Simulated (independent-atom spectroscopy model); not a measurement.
**Angle-resolved photoemission from 8.9 nm Zr on InP**

Calculated: angle-resolved photoelectron peak ratio of a uniform film on a substrate, with effective attenuation lengths from TPP-2M inelastic mean free paths (nominal band gaps) corrected for elastic scattering by the single-scattering albedo, Dirac-Hartree-Slater cross sections, magic-angle geometry in the dipole approximation. Angles are from the surface normal. Film Zr (6.43 g/cm³) on InP (4.81 g/cm³), photon energy 1486.7 eV, peaks Zr 3p3/2 (film) and In 3d5/2 (substrate).

Attenuation lengths: 1.96 nm for the film peak in the film, 1.80 nm for the substrate peak in the film and 1.98 nm in the substrate.

The ratio is R = R∞·[1 − exp(−d/(L_f cos θ))]/exp(−d/(L_s cos θ)), with L_f and L_s the first two lengths and R∞ = 0.8328 the ratio of the bulk signals, which holds the third.

| emission angle (°) | film/substrate ratio |
| --- | --- |
| 0 | 117 |
| 10 | 126 |
| 20 | 161 |
| 30 | 253 |
